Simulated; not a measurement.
The relaxed structure here is a generated cell of InP: the first start was made by placing the elements on the sites of a structure type, and the end was not matched to a known phase here, so it may be hypothetical. Known forms of InP include space group No. 216.

The end point of a relaxation of InP. Level of theory: PBE (plane waves to 420 eV, PAW, scalar-relativistic).

```
CELL_PARAMETERS angstrom
      3.87798     0.00000     0.00000
     -1.93899     3.35843     0.00000
      0.00000     0.00000     6.63685
ATOMIC_POSITIONS crystal
  In 0.00000 0.00000 0.00000
  In 0.00000 0.00000 0.50000
  P  0.66667 0.33333 0.25000
  P  0.33333 0.66667 0.75000
```

### Question
Find the space group and the Wyckoff positions (tolerance 0.01 Å).

### Answer
Space group P6₃/mmc (No. 194); a = b = 3.878 Å, c = 6.637 Å, α = β = 90.00°, γ = 120.00°

```
atom  site  symmetry       x       y       z
----  ----  --------  ------  ------  ------
In      2a      -3m.  0.0000  0.0000  0.0000
P       2d      -6m2  0.6667  0.3333  0.2500
```

This is the NiAs type.

### Question
Give the shortest distances between elements (the closest pairs, up to four, under 3.6 Å).

### Answer
In–P 2.79 Å; In–In 3.32 Å.

| Item | Result |
|---|---|
| Volume per atom | 21.61 Å³ |
| Density | 5.60 g/cm³ |
| Band gap | no gap (metallic) |
| Density of states at the Fermi level | about 0.40 states/eV/atom (0.05 eV Fermi–Dirac broadening, 14×14×7 k-mesh) |

No spin polarisation in the result.

The run could not lose the symmetry of its start; a randomly shaken copy of 8 atoms returns to this structure.
